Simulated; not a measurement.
GdN:
```xyz
2
Lattice="0.0000 2.4869 2.4869 2.4869 0.0000 2.4869 2.4869 2.4869 0.0000" Properties=species:S:1:pos:R:3 pbc="T T T"
Gd     0.0000     0.0000     0.0000
N      2.4869     2.4869     2.4869
```
Starting moments (μB, in the order of the atoms Gd N): 7.1 -0.1.

Relaxed with r²SCAN.

**Question.** Map the spin density (μB/Å³) on the plane through (0.000, 0.000, 0.000) spanned by u = [1, 0, 0] and v = [0, 1, -1] in lattice vectors, from r²SCAN (plane waves, PAW).

**Answer.** x is the fraction of u, y of v (the angle between them is 90°; rows are the nearest grid lines); atoms in the plane: Gd at (0.00, 0.00), N at (0.50, 0.50).
```
|@%=.           .=%@|
|%*-.           .-*%|
|=-:             :-=|
|..               ..|
|                   |
|                   |
|                   |
|                   |
|                   |
|                   |
|                   |
|                   |
|                   |
|                   |
|                   |
|..               ..|
|=-:             :-=|
|%*-.           .-*%|
|@%=.           .=%@|
```
Scale: ten equal steps from -0.135 (start of ' ') to 15.5 (end of '@'), in the order ' .:-=+*#%@'; x runs from 0.000 to 1.00, y from 0.000 (bottom) to 1.00 (top).

The density is the valence pseudo-density with augmentation charge, so density and ELF within about 1 Å of a nucleus are not all-electron values.

Space group Fm-3m (rock salt). The cell was relaxed with r²SCAN under the symmetry of its start. Spin order of the final state: ferromagnetic, chosen from 3 collinear starts compared on coarse meshes (ties went to the first, and starts can fall back to one state), not a proven ground state. Caveat: open 4f shells can settle in a state that is not the lowest. Other orbital occupations within this spin state were not tried. No Hubbard U is applied. Spin–orbit coupling is left out wherever it is not named.

Potentials: the later of the program's two PAW sets.
